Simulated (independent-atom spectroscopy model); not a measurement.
## Electron backscattering and penetration of Sm₂InAu₂

Material: Sm₂InAu₂, density 10.971 g/cm³ (from a DFT-relaxed cell). Monte Carlo simulation with 6000 electron tracks, free-atom Dirac elastic cross sections and the Joy-Luo stopping power; no straggling, secondaries or channelling.

Beam tilt 60° from the normal.

| beam (keV) | backscatter coefficient | mean exit energy / beam energy | depth holding 99 % of tracks (nm) | median deposition depth (nm) | radius holding 90 % of exits (nm) |
| --- | --- | --- | --- | --- | --- |
| 3 | 0.59 | 0.77 | 50 | 11 | 28 |
| 15 | 0.62 | 0.82 | 510 | 130 | 290 |
| 50 | 0.62 | 0.84 | 3600 | 960 | 1800 |

Run: 1.4 s of CPU time on 1 thread of Intel(R) Xeon(R) Processor @ 2.60GHz (shared host), peak memory 0.87 GiB.
